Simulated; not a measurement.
Input, command and steps of a relaxation.

```yaml
crystal:
  lattice:
    - [3.9556288448, 0.0, 0.0]
    - [-1.9778144224, 3.4256750675, 0.0]
    - [0.0, 0.0, 2.5725103855]
  atoms:
    - { symbol: Li, position: [0.3333333333, 0.6666666667, 0.5] }
    - { symbol: Li, position: [0.6666666667, 0.3333333333, 0.5] }
    - { symbol: Pt, position: [0.0, 0.0, 0.0] }
basis:
  ecutwfc: 420
kpoints:
  mp_grid: { grid: [12, 12, 16] }
hamiltonian:
  xc: pbesol
scf:
  occupations: { method: gaussian, width: 0.1 }
output:
  forces: true
  stress: true
  eigenvalues: true
relax:
  adjacent_minimum: "off"
  f_tol: 0.01
  max_steps: 30
  cell: { stress_tol: 0.1, fix: [volume] }
```

```bash
dft run input.yaml --threads 1 --pin off --max-ram 2560MiB --backend cpu --events-out ev --progress --plain --runs-dir out
```

The calculation used an electronic-structure code, DFT PBEsol, scalar-relativistic, plane waves, PAW.

The volume is held at 0.88 times that of the relaxed cell.

Of 4 frames 3 are shown, positions in Å and forces in eV/Å; the SCF threshold varies from step to step. Steps run on the plane waves of an earlier cell, with a Pulay correction in the pressure. The basis is chosen afresh for the last frame, the zero of the energies, and at times for earlier ones too; energy and pressure step there, also at an unchanged geometry.

```xyz
3
Lattice="3.9556 0.0000 0.0000 -1.9778 3.4257 0.0000 0.0000 0.0000 2.5725" Properties=species:S:1:pos:R:3:forces:R:3 pbc="T T T" step=1 free_energy_over_end_meV_per_atom=0.64 pressure_GPa=11.69
Li    0.0000    2.2838    1.2863    0.0000    0.0000    0.0000
Li    1.9778    1.1419    1.2863    0.0000    0.0000    0.0000
Pt    0.0000    0.0000    0.0000    0.0000    0.0000    0.0000
3
Lattice="3.9399 0.0000 0.0000 -1.9700 3.4121 0.0000 0.0000 0.0000 2.5931" Properties=species:S:1:pos:R:3:forces:R:3 pbc="T T T" step=2 free_energy_over_end_meV_per_atom=0.01 pressure_GPa=11.10
Li    0.0000    2.2747    1.2965    0.0000    0.0000    0.0000
Li    1.9700    1.1374    1.2965    0.0000    0.0000    0.0000
Pt    0.0000    0.0000    0.0000    0.0000    0.0000    0.0000
3
Lattice="3.9408 0.0000 0.0000 -1.9704 3.4129 0.0000 0.0000 0.0000 2.5919" Properties=species:S:1:pos:R:3:forces:R:3 pbc="T T T" step=4 free_energy_over_end_meV_per_atom=0.00 pressure_GPa=11.13
Li    0.0000    2.2752    1.2959    0.0000    0.0000    0.0000
Li    1.9704    1.1376    1.2959    0.0000    0.0000    0.0000
Pt    0.0000    0.0000    0.0000    0.0000    0.0000    0.0000
```

The run took 50 s on 1 thread of Intel(R) Xeon(R) Processor @ 2.50GHz (Skylake/Cascade Lake) (shared host), peak memory 0.41 GiB.

Spin–orbit coupling is left out, which can shift energies with elements as heavy as these.